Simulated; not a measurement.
In2HgTe4 in space group I-4 (No. 82; In on 2c, Hg on 2a, Te on 8g, In on 2b), plane-wave PAW PBE. The conduction-band minimum lies at Γ, with 1 equivalent valley. Second derivatives d²E/dk² of the lowest band at one valley (eV·Å²), along Cartesian directions:

```
direction  d²E/dk²
---------  -------
[100]        128.4
[010]        128.4
[001]        80.59
[110]        128.3
[101]        104.5
[011]        104.5
```

**Question.** Find the principal effective masses, the density-of-states mass and the conductivity mass.

**Answer.** Off-diagonal terms follow from H_xy = H[110] − (H_xx + H_yy)/2, and m*/mₑ = 7.620 eV·Å² over each eigenvalue: 0.059, 0.059, 0.095. One valley's DOS mass (m₁m₂m₃)^(1/3) = 0.069, conductivity mass 3/(Σ 1/mᵢ) = 0.068 mₑ.

**Question.** What effective density of states Nc follows at 300 K for parabolic valleys?

**Answer.** Nc = 2.509e19 × 1 × (0.069)^(3/2) ≈ 4.5e17 cm⁻³.

The workflow started from an entry of the Crystallography Open Database (COD). Whether it is the stable phase at ambient conditions was not checked. The cell was relaxed with PBE under the symmetry of its start; whether a distortion lowers the energy is not shown. Spin–orbit coupling is left out wherever it is not named.

Potentials: the later of the program's two PAW sets.

Edges and masses are those of Kohn–Sham bands, whose gap is no quasiparticle gap.
